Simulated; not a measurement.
PbS:
```xyz
4
Lattice="4.9887 0.0000 0.0000 0.0000 4.9887 0.0000 0.0000 0.0000 3.8990" Properties=species:S:1:pos:R:3 pbc="T T T"
Pb     2.4943     0.0000     1.2888
Pb     0.0000     2.4943     2.6102
S      0.0000     0.0000     0.0000
S      2.4943     2.4943     0.0000
```

Relaxed with LDA. Special points in fractions of this cell's reciprocal vectors: Γ (0.000, 0.000, 0.000); X (0.000, 0.500, 0.000); M (0.500, 0.500, 0.000); Z (0.000, 0.000, 0.500); R (0.000, 0.500, 0.500); A (0.500, 0.500, 0.500).

Question: List the band energies nearest the valence-band maximum at these points for plane-wave PAW LDA.

Answer: In eV from the valence-band maximum; about four levels below and three above (degenerate sets whole), none deeper than 8.9 eV; points with the same levels are listed once.

```
k                    below                above
-  -----------------------  -------------------
Γ  -1.58 -1.58 -1.34 -0.48       2.53 4.91 4.91
X  -1.46 -1.46 -0.39 -0.39  2.22 2.22 5.24 5.24
M  -0.34 -0.34 -0.33 -0.33  0.98 0.98 3.98 3.98
Z  -1.97 -1.33 -1.32 -1.32       0.89 0.89 1.02
R  -2.49 -2.49 -1.33 -1.33  2.38 2.38 2.99 2.99
A  -3.70 -3.70 -0.25 -0.25  4.68 4.68 4.72 4.72
```

Space group P4/nmm. The start of the workflow was typed in or built on a structure type; neither database checked (COD, Materials Project) lists it. It is not the phase usual at ambient conditions (space group No. 225). The LDA relaxation kept the symmetry of its start. At this level the phase is mechanically unstable. The volume moved by -25 % from the start of the relaxation. A crystal of weakly bound layers computed without a dispersion correction: the cell and the soft elastic constants depend strongly on that. Scalar-relativistic: spin–orbit coupling is off unless named, which matters more the heavier the elements.

Potentials: the earlier of the program's two PAW sets. The files were generated under PBE; for other functionals the program regenerates the frozen cores, and for LDA and PBEsol the local potential too.
